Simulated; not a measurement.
AlAs:
```
CELL_PARAMETERS angstrom
      0.00000     2.81453     2.81453
      2.81453     0.00000     2.81453
      2.81453     2.81453     0.00000
ATOMIC_POSITIONS crystal
  As 0.75000 0.75000 0.75000
  Al 0.00000 0.00000 0.00000
```

Cartesian axes are those of the cell as given.

Question: Give the high-frequency dielectric tensor and the Born effective charge tensors of the independent atoms from DFPT, DFT-LDA with PAW potentials.

Answer: 
ε∞:
```
9.44  0.00  0.00
0.00  9.44  0.00
0.00  0.00  9.44
```
Z* of atom 1 (As), rows: field, columns: displacement, in e:
```
-2.15   0.00   0.00
 0.00  -2.15   0.00
 0.00   0.00  -2.15
```
Z* of atom 2 (Al), rows: field, columns: displacement, in e:
```
2.15  0.00  0.00
0.00  2.15  0.00
0.00  0.00  2.15
```

Space group F-43m (zinc blende). Symmetry was held in the LDA relaxation; phonons on a q-mesh show no instability. Spin–orbit coupling is left out wherever it is not named.

Potentials: the later of the program's two PAW sets.
